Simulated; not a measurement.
A run. Input:

Input:
```yaml
crystal:
  lattice:
    - [2.8893387242, 0.0, 0.0]
    - [0.0, 2.8893387242, 0.0]
    - [0.0, 0.0, 3.5938049822]
  atoms:
    - { symbol: Cu, position: [0.5, 0.5, 0.5] }
    - { symbol: Au, position: [0.0, 0.0, 0.0] }
kpoints:
  mp_grid: { grid: [14, 14, 11] }
basis: { xc_grid: 2 }
hamiltonian:
  xc: pbe
  pseudopotentials: { paw: { folder: ./paw }, kind: paw }
scf:
  occupations: { method: gaussian, width: 0.1 }
relax:
  f_tol: 0.01
  max_steps: 60
  cell: { stress_tol: 0.015 }
output: { eigenvalues: true }
```

Output (shortened):

```
Pseudopotential: Cu, paw, valence charge 19
Pseudopotential: Au, paw, valence charge 19
Functional definition: PBE
Crystal: 2 atoms, lattice volume = 30.002 Å³
Basis set: ecut = 420 eV, 577 PW (Γ), exchange–correlation on 40×40×50 points (8 copies of the dense FFT grid, shifted against one another)
Bands: 23, of which v1, the nominal top of the filled ones, is band 19 counted from 1 (18 counted from 0)
Symmetry: 16 space group operations
Space group: P4/mmm (ITA 123), of the structure as read, at distance tolerance 3.1e-5 Å
k-points: 216 of 2156
the search or the solves at the SCF's close seem to have found levels that the self-consistency loop had missed (the run counts 1) …
SCF 1 converged in 11 iterations: F = -19776.502489 eV  dr2 = 2.84e-9
relax step   1: F+E_penalty+E_count = -19776.50248884 eV  Δ(F+E_penalty+E_count) = +0.000e0 eV  max|allowed force component| = 0.0 eV/Å  Δτ_max = 0.0000 Å  P = -0.073 GPa  Ω = 30.002 Å³  (11 SCF iters, dr2 threshold 1.00e-7 eV, accepted)
Crystal: 2 atoms, lattice volume = 29.970 Å³
SCF 2 converged in 6 iterations: F = -19776.502787 eV  dr2 = 3.55e-9
relax step   2: F+E_penalty+E_count = -19776.50278745 eV  Δ(F+E_penalty+E_count) = -2.986e-4 eV  max|allowed force component| = 0.0 eV/Å  Δτ_max = 0.0000 Å  P = +0.092 GPa  Ω = 29.970 Å³  energy of the carried Pulay correction = +1.853e-5 eV  (6 SCF iters, …
Crystal: 2 atoms, lattice volume = 30.049 Å³
Basis set: ecut = 420 eV, 593 PW (Γ), exchange–correlation on 40×40×50 points (8 copies of the dense FFT grid, shifted against one another)
SCF 3 converged in 6 iterations: F = -19776.502822 eV  dr2 = 5.53e-9
relax step   3: F+E_penalty+E_count = -19776.50282220 eV  Δ(F+E_penalty+E_count) = -3.475e-5 eV  max|allowed force component| = 0.0 eV/Å  Δτ_max = 0.0000 Å  P = -0.244 GPa  Ω = 30.049 Å³  energy of the carried Pulay correction = -3.543e-5 eV  (6 SCF iters, …
Crystal: 2 atoms, lattice volume = 29.989 Å³
SCF 4 converged in 6 iterations: F = -19776.502919 eV  dr2 = 8.52e-10
relax step   4: F+E_penalty+E_count = -19776.50291866 eV  Δ(F+E_penalty+E_count) = -9.647e-5 eV  max|allowed force component| = 0.0 eV/Å  Δτ_max = 0.0000 Å  P = +0.030 GPa  Ω = 29.989 Å³  energy of the carried Pulay correction = +4.100e-6 eV  (6 SCF iters, …
Crystal: 2 atoms, lattice volume = 29.995 Å³
SCF 5 converged in 6 iterations: F = -19776.502916 eV  dr2 = 2.42e-11
relax step   5: F+E_penalty+E_count = -19776.50291569 eV  Δ(F+E_penalty+E_count) = +2.979e-6 eV  max|allowed force component| = 0.0 eV/Å  Δτ_max = 0.0000 Å  P = +0.001 GPa  Ω = 29.995 Å³  energy of the carried Pulay correction = +3.173e-7 eV  (6 SCF iters, …
Crystal: 2 atoms, lattice volume = 29.995 Å³
SCF 6 converged in 8 iterations: F = -19776.502909 eV  dr2 = 1.49e-13
relax step   6: F+E_penalty+E_count = -19776.50290857 eV  Δ(F+E_penalty+E_count) = +7.119e-6 eV  max|allowed force component| = 0.0 eV/Å  Δτ_max = 0.0000 Å  P = +0.001 GPa  Ω = 29.995 Å³  stress off target by 3.94e-3 GPa  SCF on the basis re-selected at this …
SCF converged after 8 iterations
Free energy (F): -19776.502909 eV
Harris-Foulkes:  -19776.502909 eV  (|F-HF|=7.28e-12)
Internal energy: -19776.499740 eV  (E = F + TS)
E sigma→0 (E₀):  -19776.501324 eV
Entropy (-TS):   -0.003168 eV (-1.584 meV/atom)
Fermi energy:    17.996598 eV
--- Per-component energies (eV) ---
  E_band       = -588.995178
  E_kinetic    = 836.947843
  E_local      = -6444.040585  (includes V_loc(G=0)·N_el)
  E_nonlocal   = 992.121151
  E_hartree    = 2758.609570
  E_xc         = -283.572681
  E_vxc        = -349.620299  (∫ρ·V_xc dr)
  E_paw        = -11548.820132  (= ΣΔE_a)
  E_vpaw       = -1141.624974  (= ΣTr[D̂ρ^β])
  E_aug_tail   = 0.002523  (compensation charges beyond the density's cutoff)
  E_ewald      = -6087.747429
  E_smearing   = -0.003168  (= −TS)
  E_closure    = 0.000000  (closes the sum)
  Σ components = -19776.502909   (vs F -19776.502909, Δ=0.00e0)
--- Forces (eV/Å), atoms counted from 1 ---
  atom   1  Cu     0.00000000     0.00000000     0.00000000
  atom   2  Au     0.00000000     0.00000000     0.00000000
  max |Σ_I F_I| component: 0.0 eV/Å
--- Stress (GPa, compression-positive) ---
        0.003083       0.000000       0.000000
        0.000000       0.003083       0.000000
        0.000000       0.000000      -0.003944
  P = ⅓ Tr σ = 0.0007 GPa (0.007 kbar)
--- Band table (eV; the first three rows and the last of 216) ---
  k-point 0: bands = ["-94.1582", "-87.7431", "-51.5486", "-51.5376", "-51.5376", "-39.0836", "-39.0385", "-39.0385", "8.5398", "11.7596", "11.8811", "14.0645", "14.0645", "14.9782", "15.4086", "16.0283", "16.4067", "16.6107", "16.6107", "20.7403", "26.5114", …
  k-point 1: bands = ["-94.1582", "-87.7431", "-51.5486", "-51.5376", "-51.5376", "-39.0841", "-39.0385", "-39.0385", "8.6458", "11.7811", "11.9182", "14.0807", "14.0807", "14.9958", "15.3780", "16.0045", "16.3864", "16.5449", "16.5449", "20.0478", "27.3655", …
  k-point 2: bands = ["-94.1582", "-87.7431", "-51.5487", "-51.5376", "-51.5376", "-39.0855", "-39.0385", "-39.0385", "8.9543", "11.8406", "12.0213", "14.1276", "14.1276", "15.0460", "15.2940", "15.9330", "16.3293", "16.3692", "16.3692", "18.6339", "28.2283", …
  k-point 215: bands = ["-94.1567", "-87.7348", "-51.5497", "-51.5497", "-51.5468", "-39.1469", "-39.1469", "-39.0690", "11.7783", "12.4893", "12.4893", "14.5260", "14.9843", "14.9843", "15.1711", "16.0153", "16.2600", "16.4141", "23.0881", "23.2284", …
--- Relaxed structure (5 steps of the walk, 5 accepted, 1 SCFs on fresh bases) ---
  F+E_penalty+E_count = -19776.50290857 eV   max|allowed force component| = 0.0 eV/Å   (the final SCF, on the basis selected at the relaxed cell)
  cell:  # Å, volume = 29.9947 Å³
    - [2.87733785784165, 0.0, 0.0]
    - [0.0, 2.87733785784165, 0.0]
    - [0.0, 0.0, 3.6229571233232947]
  atoms:
    - { symbol: Cu, position: [0.5, 0.5, 0.5000000000000001] }
    - { symbol: Au, position: [0.0, 0.0, 0.0] }
```

Cost: around 60 core-seconds (rough) on shared cores.

Symmetry was held in the PBE relaxation. No spin polarisation was allowed. Scalar-relativistic: spin–orbit coupling is off unless named, which matters more the heavier the elements.

Potentials: the earlier of the program's two PAW sets.

The program is a plane-wave DFT code.
